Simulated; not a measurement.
RuSe2 in space group Pa-3 (No. 205; Ru on 4a, Se on 8c) at seven volumes, r²SCAN in a plane-wave PAW code, atoms relaxed at each in a fixed cubic cell. One row is withheld.

```csv
V (Å³/atom),P (GPa),gap on the k-mesh (eV)
16.142,17.74,0.41
16.674,10.74,0.44
17.207,4.88,0.48
17.739,-0.01,0.51
18.271,-4.10,0.53
18.803,-7.52,0.56
19.335,?,?
```

Task: Fit the shown pressures and predict the withheld one.

Result: Third-order Birch–Murnaghan: P = (3/2)B₀(x^(7/2) − x^(5/2))[1 + (3/4)(B′ − 4)(x − 1)] with x = (V₀/V)^(2/3). Least squares on the six rows gives V₀ = 17.738 Å³/atom, B₀ = 148.9 GPa, B′ = 4.95. At V = 19.335, x = 0.9441 and P = -10.37 GPa. The run itself gave -10.36 GPa.

Task: Do the same for the gap.

Result: A parabola in y = ln(V/V₀) gives E_g = 0.51 + (0.9)y + (-1)y² eV; at y = 0.0862 that is 0.58 eV. The run gave 0.59 eV.

The first step of the workflow began from a Materials Project structure, measured or hypothetical; the Crystallography Open Database files this formula in space group No. 205, but the cells were not matched. Its standing as an ambient phase is unchecked. The r²SCAN relaxation kept the symmetry of its start; whether a distortion lowers the energy is not shown. No spin polarisation was allowed. Spin–orbit coupling is left out wherever it is not named.

Potentials: the later of the program's two PAW sets.
